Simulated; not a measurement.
Input:

Input:
```yaml
crystal:
  lattice:
    - [-1.983570249, 1.983570249, 6.312634629]
    - [1.983570249, -1.983570249, 6.312634629]
    - [1.983570249, 1.983570249, -6.312634629]
  atoms:
    - { symbol: Bi, position: [0.1524196726, 0.1524196726, 0.0] }
    - { symbol: Bi, position: [0.8475803274, 0.8475803274, 0.0] }
    - { symbol: Te, position: [0.5, 0.5, 0.0] }
    - { symbol: O, position: [0.25, 0.75, 0.5] }
    - { symbol: O, position: [0.75, 0.25, 0.5] }
kpoints:
  mp_grid: { grid: [14, 14, 14] }
  band_path:
    path:
      - [[0.0, 0.0, 0.0], [0.0, 0.0, 0.5], [0.25, 0.25, 0.25], [0.0, 0.5, 0.0], [0.0, 0.0, 0.0], [0.5, 0.5, -0.5], [0.2746839054, 0.7253160946, -0.2746839054]]  # Γ-X-P-N-Γ-M-S
      - [[-0.2746839054, 0.2746839054, 0.2746839054], [0.0, 0.0, 0.0]]  # S_0-Γ
      - [[0.0, 0.0, 0.5], [-0.0493678108, 0.0493678108, 0.5]]  # X-R
      - [[0.5, 0.5, -0.0493678108], [0.5, 0.5, -0.5]]  # G-M
    npoints: 12
basis: { xc_grid: 2 }
hamiltonian:
  xc: pbesol
  pseudopotentials: { kind: paw }
scf:
  n_extra_bands: 10
  convergence: { dr2_threshold: 0.0000000001 }
  occupations: { method: gaussian, width: 0.05 }
checkpoint: { write: metal.run }
output:
  forces: true
  stress: true
  eigenvalues: true
  cutoff_correction: 700 eV
  dos:
    e_range: [-15.0, 12.0]
    de: 0.05
    nscf_kmesh: { grid: [22, 22, 22] }
    projected: { site_lists: { cell: [Bi, O, Te] } }
```

Output (shortened):

```
basis.fft_grid_basis auto: the FFT boxes are laid along the combinations [[1, 0, 1], [0, 1, 1], [0, 0, 1]] of the cell's own vectors, 3.967, 3.967 and 6.908 Å …
Pseudopotential: Bi, paw, valence charge 15
Pseudopotential: Te, paw, valence charge 16
Pseudopotential: O, paw, valence charge 6
Functional definition: PBEsol
Crystal: 5 atoms, lattice volume = 99.350 Å³
Basis set: ecut = 420 eV, 1961 PW (Γ), FFT grids on a1+a3, a2+a3, a3, exchange–correlation on 54×54×96 points (8 copies of the dense FFT grid, shifted against one another)
Bands: 39, of which v1, the nominal top of the filled ones, is band 29 counted from 1 (28 counted from 0)
Symmetry: 16 space group operations
Space group: I4/mmm (ITA 139), of the structure as read, at distance tolerance 4.6e-5 Å
k-points: 244 of 2744
SCF iter   1: F=—  HF=-32506.864651 eV  |F-HF|=—  |Δ(HF+E_count)|=         —  Δρ=1.27e-2  dr2=1.48e-1  ethr=1.77e-3  ⟨swp⟩=7.4  Hψ=45336  notcnv=0  defer=229
preconditioner: auto → Resta (q_TF=auto, 2.494 Å⁻¹)
SCF iter   2: F=—  HF=-32506.835479 eV  |F-HF|=—  |Δ(HF+E_count)|=   2.92e-2  Δρ=4.89e-3  dr2=2.68e-2  ethr=2.55e-4  ⟨swp⟩=2.0  Hψ=13208  notcnv=0  defer=744
SCF iter   3: F=—  HF=-32506.830164 eV  |F-HF|=—  |Δ(HF+E_count)|=   5.32e-3  Δρ=7.79e-4  dr2=5.71e-4  ethr=4.61e-5  ⟨swp⟩=2.0  Hψ=12720  notcnv=0  defer=744
SCF iter   4: F=—  HF=-32506.830077 eV  |F-HF|=—  |Δ(HF+E_count)|=   8.62e-5  Δρ=1.52e-4  dr2=2.23e-5  ethr=9.85e-7  ⟨swp⟩=2.0  Hψ=15582  notcnv=0  defer=744
SCF iter   5: F=—  HF=-32506.830072 eV  |F-HF|=—  |Δ(HF+E_count)|=   5.10e-6  Δρ=3.90e-5  dr2=1.14e-6  ethr=3.84e-8  ⟨swp⟩=2.0  Hψ=15845  notcnv=0  defer=744
SCF iter   6: F=—  HF=-32506.830066 eV  |F-HF|=—  |Δ(HF+E_count)|=   6.42e-6  Δρ=7.05e-6  dr2=4.37e-8  ethr=1.96e-9  ⟨swp⟩=2.0  Hψ=15848  notcnv=0  defer=744
SCF iter   7: F=—  HF=-32506.830066 eV  |F-HF|=—  |Δ(HF+E_count)|=   1.43e-9  Δρ=1.64e-6  dr2=4.07e-9  ethr=7.53e-11  ⟨swp⟩=2.0  Hψ=15849  notcnv=0  defer=744
SCF iter   8: F=—  HF=-32506.830066 eV  |F-HF|=—  |Δ(HF+E_count)|=  7.28e-11  Δρ=4.64e-7  dr2=2.80e-10  ethr=7.01e-12  ⟨swp⟩=2.0  Hψ=14543  notcnv=0  defer=744
SCF iter   9: F=-32506.830066 eV  HF=-32506.830066 eV  |F-HF|=0.00e0  |Δ(HF+E_count)|=  4.37e-11  Δρ=7.33e-8  dr2=5.61e-12  ethr=1.00e-12  ⟨swp⟩=11.3  Hψ=46161  notcnv=0
SCF 1 converged in 9 iterations: F = -32506.830066 eV  dr2 = 5.61e-12
NSCF: frozen V_eff on 112 k-points
NSCF: frozen V_eff on 834 k-points
SCF converged after 9 iterations
Free energy (F): -32506.830066 eV
Harris-Foulkes:  -32506.830066 eV  (|F-HF|=0.00e0)
Internal energy: -32506.829699 eV  (E = F + TS)
E sigma→0 (E₀):  -32506.829883 eV
Entropy (-TS):   -0.000367 eV (-0.073 meV/atom)
Estimated correction to a cutoff of 700 eV: -0.017026 eV
Fermi energy:    11.678362 eV
--- Per-component energies (eV) ---
  E_band       = -354.082796
  E_kinetic    = 1132.945021
  E_local      = -4439.242832  (includes V_loc(G=0)·N_el)
  E_nonlocal   = 920.929464
  E_hartree    = 1820.486874
  E_xc         = -572.073997
  E_vxc        = -582.326488  (∫ρ·V_xc dr)
  E_paw        = -25908.344028  (= ΣΔE_a)
  E_vpaw       = -1027.365486  (= ΣTr[D̂ρ^β])
  E_aug_tail   = 0.003762  (compensation charges beyond the density's cutoff)
  E_ewald      = -5462.158859
  E_core_change = 0.624895  (= ΣΔE_core)
  E_smearing   = -0.000367  (= −TS)
  E_closure    = 0.000000  (closes the sum)
  Σ components = -32506.830066   (vs F -32506.830066, Δ=0.00e0)
  [band-id]    e_kinetic+e_local+e_nonlocal+2·e_hartree+e_vxc+e_vpaw+e_augmentation_tail = -354.082811   (vs E_band -354.082796, Δ=-1.55e-5)
--- Forces (eV/Å), atoms counted from 1 ---
  atom   1  Bi     0.00000000     0.00000000     0.00063997
  atom   2  Bi     0.00000000     0.00000000    -0.00063997
  atom   3  Te     0.00000000     0.00000000     0.00000000
  atom   4  O      0.00000000     0.00000000     0.00000000
  atom   5  O      0.00000000     0.00000000     0.00000000
  max |Σ_I F_I| component: 4.34e-18 eV/Å
--- Stress (GPa, compression-positive) ---
       -0.005927       0.000000       0.000000
        0.000000      -0.005927       0.000000
        0.000000       0.000000       0.002852
  P = ⅓ Tr σ = -0.0030 GPa (-0.030 kbar)
--- Band table (eV; the first three rows and the last of 244) ---
  k-point 0: bands = ["-24.3328", "-24.3328", "-24.3309", "-24.3309", "-24.3306", "-11.9344", "-11.7436", "-11.7436", "-11.7304", "-11.7257", "-11.7199", "-11.6896", "-11.6830", "-11.6830", "-11.6593", "-8.3073", "-5.9143", "-0.2937", "0.1440", "3.8848", …
  k-point 1: bands = ["-24.3329", "-24.3329", "-24.3310", "-24.3306", "-24.3304", "-11.9309", "-11.7429", "-11.7421", "-11.7276", "-11.7227", "-11.7209", "-11.7022", "-11.6836", "-11.6826", "-11.6601", "-8.2405", "-5.9557", "-0.2265", "0.1632", "3.6529", …
  k-point 2: bands = ["-24.3330", "-24.3330", "-24.3313", "-24.3301", "-24.3296", "-11.9223", "-11.7447", "-11.7393", "-11.7377", "-11.7197", "-11.7146", "-11.7135", "-11.6867", "-11.6816", "-11.6621", "-8.0489", "-6.0694", "-0.0373", "0.2076", "3.0859", …
  k-point 243: bands = ["-24.3328", "-24.3328", "-24.3309", "-24.3308", "-24.3305", "-11.9353", "-11.7516", "-11.7516", "-11.7514", "-11.7295", "-11.6939", "-11.6891", "-11.6747", "-11.6747", "-11.6598", "-8.2942", "-5.9144", "-1.1824", "2.3659", "2.3693", …
```

Cost: very roughly 3 core-minutes on shared cores.

The workflow started from a Materials Project entry (that database holds measured and hypothetical structures alike); the Crystallography Open Database copy checked does not list it. Whether it is the stable phase at ambient conditions was not checked. Symmetry was held in the PBEsol relaxation; of distortions, only those at the zone centre were tested. A small band overlap can be real or an error of a semilocal functional. Spin–orbit coupling is left out wherever it is not named.

Potentials: the later of the program's two PAW sets.

The program is a plane-wave DFT code.
